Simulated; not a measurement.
Polymorphs of Ca, each relaxed with plane-wave PAW LDA:

A: bcc (W type) (Im-3m)
a = b = c = 4.217 Å, α = β = γ = 90.00°

```
atom  site  symmetry       x       y       z
----  ----  --------  ------  ------  ------
Ca      2a      m-3m  0.0000  0.0000  0.0000
```

B: simple cubic (Pm-3m)
a = 3.358 Å, b = 3.358 Å, c = 3.358 Å, α = 90.00°, β = 90.00°, γ = 90.00°

| atom | site | symmetry | x | y | z |
|---|---|---|---|---|---|
| Ca | 1a | m-3m | 0.0000 | 0.0000 | 0.0000 |

**Question.** Order them by energy per atom at 0 K (lowest first) at the level LDA.

**Answer.** A (+0 meV/atom), B (+365 meV/atom)

Not the usual ambient phase: A; B. Unstable at this level: B. All cells were relaxed under the symmetry of their starts (and spin orders); stability against distortions was not tested throughout.

Energies hold the estimated change up to a 700 eV cutoff; steps of a few meV lie near the error of the meshes.

Potentials: the later of the program's two PAW sets.
